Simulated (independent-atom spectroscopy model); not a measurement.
# Electron backscattering and penetration of YAu

Material: YAu, density 10.539 g/cm³ (from a cell in the Crystallography Open Database). Simulated by single-scattering Monte Carlo in a thick homogeneous target (6000 tracks per energy, so values carry statistical noise): Dirac partial-wave elastic cross sections of free atoms and continuous slowing down by the Joy-Luo formula, without straggling or secondary electrons. Tracks are followed down to 3 % of the beam energy or 100 eV, whichever is larger.

Beam tilt 70° from the normal.

| beam (keV) | backscatter coefficient | mean exit energy / beam energy | depth holding 99 % of tracks (nm) | median deposition depth (nm) | radius holding 90 % of exits (nm) |
| --- | --- | --- | --- | --- | --- |
| 7 | 0.66 | 0.83 | 160 | 37 | 91 |
| 10 | 0.67 | 0.84 | 280 | 66 | 150 |
| 15 | 0.66 | 0.85 | 530 | 130 | 280 |

Run: 0.65 s of CPU time on 1 thread of Intel(R) Xeon(R) Processor @ 2.60GHz (shared host), peak memory 0.87 GiB.
